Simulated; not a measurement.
In2Te3 in space group F-43m (No. 216; Pearson symbol cF180) at seven volumes, plane-wave PAW PBEsol, atoms relaxed in a fixed cubic cell at each. One row is withheld.

| V (Å³/atom) | P (GPa) |
|---|---|
| 31.592 | 3.26 |
| 32.634 | 1.92 |
| 33.675 | ? |
| 34.717 | 0.00 |
| 35.758 | -0.69 |
| 36.800 | -1.22 |
| 37.841 | -1.63 |

**Question.** Fit the shown pressures and predict the withheld one.

**Answer.** Third-order Birch–Murnaghan: P = (3/2)B₀(x^(7/2) − x^(5/2))[1 + (3/4)(B′ − 4)(x − 1)] with x = (V₀/V)^(2/3). Least squares on the six rows gives V₀ = 34.708 Å³/atom, B₀ = 25.36 GPa, B′ = 6.72. At V = 33.675, x = 1.0203 and P = 0.85 GPa. The run itself gave 0.85 GPa.

The workflow started from a Materials Project entry (that database holds measured and hypothetical structures alike); the Crystallography Open Database files this formula in space group No. 216, but the cells were not matched. Its standing as an ambient phase is unchecked. The cell was relaxed with PBEsol under the symmetry of its start; whether a distortion lowers the energy is not shown. Spin–orbit coupling is left out wherever it is not named.

Potentials: the earlier of the program's two PAW sets. The files were generated under PBE; for other functionals the program regenerates the frozen cores, and for LDA and PBEsol the local potential too.
